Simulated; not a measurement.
### Question
Each is relaxed and computed with an electronic-structure code at the r²SCAN level (PAW). Which is the only metal?
A. Ti5Ge3, P6_3/mcm (Ti on 6g, Ti on 4d, Ge on 6g)
B. BaTiO3, cubic perovskite
C. TiO2, anatase
D. BaAlGeH, P3m1 (Ba on 1b, Al on 1a, Ge on 1c, H on 1a)

### Answer
A, Ti5Ge3, P6_3/mcm (Ti on 6g, Ti on 4d, Ge on 6g). Ti5Ge3: metal; BaTiO3: gap 2.17 eV (indirect); BaAlGeH: gap 1.02 eV (indirect); TiO2: gap 2.53 eV (indirect). Not the usual ambient phase: BaTiO3, cubic perovskite. Standing as an ambient phase not checked: Ti5Ge3, P6_3/mcm (Ti on 6g, Ti on 4d, Ge on 6g); BaAlGeH, P3m1 (Ba on 1b, Al on 1a, Ge on 1c, H on 1a). All cells were relaxed under the symmetry of their starts (and spin orders); stability against distortions was not tested throughout. Rows with no word on spin ran without spin polarisation. Spin–orbit coupling is left out wherever it is not named.

Potentials: the later of the program's two PAW sets.
